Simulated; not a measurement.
An unnamed-code run. Input:

Unnamed-code input:
```yaml
crystal:
  lattice:
    - [-2.8613394205, 2.8613394205, 2.8613394205]
    - [2.8613394205, -2.8613394205, 2.8613394205]
    - [2.8613394205, 2.8613394205, -2.8613394205]
  atoms:
    - { symbol: Rb, position: [0.0, 0.0, 0.0] }
kpoints:
  mp_grid: { grid: [10, 10, 10] }
  band_path:
    path:
      - [[0.0, 0.0, 0.0], [0.5, -0.5, 0.5], [0.0, 0.0, 0.5], [0.0, 0.0, 0.0], [0.25, 0.25, 0.25], [0.5, -0.5, 0.5]]  # Γ-H-N-Γ-P-H
      - [[0.25, 0.25, 0.25], [0.0, 0.0, 0.5]]  # P-N
    npoints: 18
hamiltonian:
  xc: r2scan
  dispersion: d4
  pseudopotentials: { kind: paw }
scf:
  n_extra_bands: 8
  convergence: { dr2_threshold: 0.0000000001 }
  occupations: { method: gaussian, width: 0.1 }
checkpoint: { write: metal.run }
output:
  forces: true
  stress: true
  eigenvalues: true
  cutoff_correction: 700 eV
  dos:
    e_range: [-15.0, 12.0]
    de: 0.05
    nscf_kmesh: { grid: [15, 15, 15] }
    projected: { site_lists: { cell: [Rb] } }
```

Output (shortened):

```
Pseudopotentials: kind: paw
Pseudopotential: Rb, paw, valence charge 9
Functional definition: r2SCAN
Crystal: 1 atoms, lattice volume = 93.706 Å³
Basis set: ecut = 500 eV, 2347 PW (Γ), exchange–correlation on 160×160×160 points (64 copies of the dense FFT grid, shifted against one another)
Bands: 13, of which v1, the nominal top of the filled ones, is band 5 counted from 1 (4 counted from 0)
Symmetry: 48 space group operations
Space group: Im-3m (ITA 229), of the structure as read, at distance tolerance 4.5e-5 Å
k-points: 47 of 1000
PAW frozen core: Rb, regenerated for the run's functional
Initial wavefunctions: pseudopotential atomic-orbital guess
Eigensolver: davidson
Functional: x = r2scan, c = r2scan; τ floored in thin density (d = 2e-4 eV/Å³)
SCF iter   1: F=—  HF=-3278.012894 eV  |F-HF|=—  |Δ(HF+E_count)|=         —  Δρ=2.31e-3  dr2=1.68e-3  dr2_τ=6.31e-4  ethr=1.77e-3  ⟨swp⟩=8.2  Hψ=4661  notcnv=0
all-band conjugate gradients solve this SCF's bands
preconditioner: auto → Kerker (q_TF=auto, 1.846 Å⁻¹)
SCF iter   2: F=—  HF=-3278.015815 eV  |F-HF|=—  |Δ(HF+E_count)|=   2.92e-3  Δρ=1.43e-3  dr2=6.81e-4  dr2_τ=8.07e-5  ethr=1.87e-5  ⟨swp⟩=2.0  Hψ=1450  notcnv=0  defer=148
SCF iter   3: F=—  HF=-3278.017533 eV  |F-HF|=—  |Δ(HF+E_count)|=   1.72e-3  Δρ=2.08e-4  dr2=3.84e-5  dr2_τ=5.61e-6  ethr=7.57e-6  ⟨swp⟩=2.0  Hψ=874  notcnv=0  defer=148
SCF iter   4: F=—  HF=-3278.017543 eV  |F-HF|=—  |Δ(HF+E_count)|=   9.96e-6  Δρ=6.68e-5  dr2=6.66e-6  dr2_τ=1.72e-6  ethr=4.27e-7  ⟨swp⟩=2.0  Hψ=631  notcnv=0  defer=148
SCF iter   5: F=—  HF=-3278.017553 eV  |F-HF|=—  |Δ(HF+E_count)|=   9.49e-6  Δρ=3.56e-5  dr2=9.90e-7  dr2_τ=2.37e-7  ethr=7.40e-8  ⟨swp⟩=2.0  Hψ=631  notcnv=0  defer=148
SCF iter   6: F=—  HF=-3278.017551 eV  |F-HF|=—  |Δ(HF+E_count)|=   1.15e-6  Δρ=1.24e-5  dr2=8.98e-8  dr2_τ=1.40e-8  ethr=1.10e-8  ⟨swp⟩=2.1  Hψ=599  notcnv=0  defer=148
SCF iter   7: F=—  HF=-3278.017551 eV  |F-HF|=—  |Δ(HF+E_count)|=   4.54e-9  Δρ=2.60e-6  dr2=1.69e-9  dr2_τ=1.49e-9  ethr=9.98e-10  ⟨swp⟩=2.0  Hψ=632  notcnv=0  defer=148
SCF iter   8: F=-3278.017551 eV  HF=-3278.017551 eV  |F-HF|=1.21e-10  |Δ(HF+E_count)|=   4.04e-9  Δρ=2.91e-7  dr2=5.72e-11  dr2_τ=3.64e-12  ethr=1.11e-12  ⟨swp⟩=9.7  Hψ=3552  notcnv=0
SCF 1 converged in 8 iterations: F = -3278.017551 eV  dr2 = 5.72e-11
NSCF: frozen V_eff on 110 k-points
NSCF: frozen V_eff on 120 k-points
SCF converged after 8 iterations
Free energy (F): -3278.017551 eV
Harris-Foulkes:  -3278.017551 eV  (|F-HF|=1.21e-10)
Internal energy: -3278.011869 eV  (E = F + TS)
E sigma→0 (E₀):  -3278.014710 eV
Entropy (-TS):   -0.005682 eV (-5.682 meV/atom)
Estimated correction to a cutoff of 700 eV: -0.001945 eV
Fermi energy:    1.881080 eV
--- Per-component energies (eV) ---
  E_band       = -125.933369
  E_kinetic    = 191.288293
  E_local      = -714.102949  (includes V_loc(G=0)·N_el)
  E_nonlocal   = 172.493053
  E_hartree    = 201.178886
  E_xc         = -123.016653
  E_vxc        = -148.739123  (∫ρ·V_xc dr)
  E_paw        = -2634.818500  (= ΣΔE_a)
  E_vpaw       = -37.517304  (= ΣTr[D̂ρ^β])
  E_aug_tail   =  0.000000  (compensation charges beyond the density's cutoff)
  E_vtau       = 8.286946  (kinetic-family band-sum trace: ∫τ·v_τ [+ j·A + Jᵃ·Aᵃ] dr)
  E_ewald      = -370.866294
  E_disp       = -0.020777  (pairwise vdW)
  E_core_change = -0.146927  (= ΣΔE_core)
  E_smearing   = -0.005682  (= −TS)
  E_closure    = 0.000000  (closes the sum)
  Σ components = -3278.017551   (vs F -3278.017551, Δ=0.00e0)
  [band-id]    e_kinetic+e_local+e_nonlocal+2·e_hartree+e_vxc+e_vpaw+e_augmentation_tail+e_vtau = -125.933314   (vs E_band -125.933369, Δ=5.50e-5)
--- Forces (eV/Å), atoms counted from 1 ---
  atom   1  Rb     0.00000000     0.00000000     0.00000000
  max |Σ_I F_I| component: 0.0 eV/Å
--- Stress (GPa, compression-positive) ---
       -0.000141       0.000000       0.000000
        0.000000      -0.000141       0.000000
        0.000000       0.000000      -0.000141
  P = ⅓ Tr σ = -0.0001 GPa (-0.001 kbar)
  The stress holds the Pulay correction. Without it, at fixed plane waves, as pw.x and ABINIT print it: P = -0.0079 GPa
  The stress includes an estimate of the error left by incomplete SCF convergence (largest component  0.0000 GPa …
--- Band table (eV; the first three rows and the last of 47) ---
  k-point 0: bands = ["-28.2467", "-11.7240", "-11.7240", "-11.7240", "-0.1771", "5.9628", "5.9628", "5.9628", "6.9209", "6.9209", "8.8952", "8.8952", "8.8952"]
  k-point 1: bands = ["-28.2464", "-11.7326", "-11.7267", "-11.7240", "-0.0551", "5.7268", "5.7752", "6.0725", "6.6746", "6.8569", "9.1263", "9.2509", "9.5521"]
  k-point 2: bands = ["-28.2454", "-11.7550", "-11.7340", "-11.7240", "0.3007", "4.9772", "5.3985", "6.3971", "6.6737", "6.7756", "9.3880", "9.6789", "10.1206"]
  k-point 46: bands = ["-28.2397", "-11.7862", "-11.7862", "-11.7862", "3.2153", "3.2153", "5.3189", "5.3189", "5.3189", "7.3683", "8.3117", "8.3117", "8.3117"]
  band table: 13 of 13 bands, residual norms ≤ 1.0e-3 eV
```

Cost: about 20 core-seconds (a rough figure) on shared cores.

The r²SCAN+D4 relaxation kept the symmetry of its start. The pairwise dispersion correction was not fitted to metals. Scalar-relativistic: spin–orbit coupling is off unless named, which matters more the heavier the elements.

Potentials: the later of the program's two PAW sets.

The unnamed code is a plane-wave DFT program.
